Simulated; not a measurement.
MoP (WC type, space group P-6m2)

```xyz
4
Lattice="6.4125 0.0000 0.0000 -1.6031 2.7767 0.0000 0.0000 0.0000 3.1738" Properties=species:S:1:pos:R:3 pbc="T T T"
Mo     0.0000     0.0000     0.0000
Mo     3.2063     0.0000     0.0000
P      1.6031     0.9256     1.5869
P      4.8094     0.9256     1.5869
```

In each cell atom 2 (Mo, nearest neighbour P at 2.438 Å; its periodic images, 3.2 Å or more away, move with it) moves by s·(1.000, 0.000, 0.000) (along Cartesian x), the rest being held.

Calculation: PBEsol (plane waves to 420 eV, PAW, scalar-relativistic). k mesh 13×13×12 (Γ-centred), Fermi-Dirac smearing 0.05 eV. Energies are smeared free energies. With partly filled bands, energies and forces of such displacements shift with the k mesh and the smearing. MoP is run without spin polarisation. MoP was relaxed with its symmetry unable to fall. ΔE is measured from the undisplaced structure.

The scan covers s from -0.490 to 0.490 Å in 11 points.

Is this a single well or a double well?

A single well with its minimum at or next to zero displacement.

What is the force constant k = d²E/ds² of this move at s = 0?

16.8 eV/Å².

(For displaced atoms, the force is minus the slope of the energy, and its curvature is a force constant, which sets phonon frequencies.)
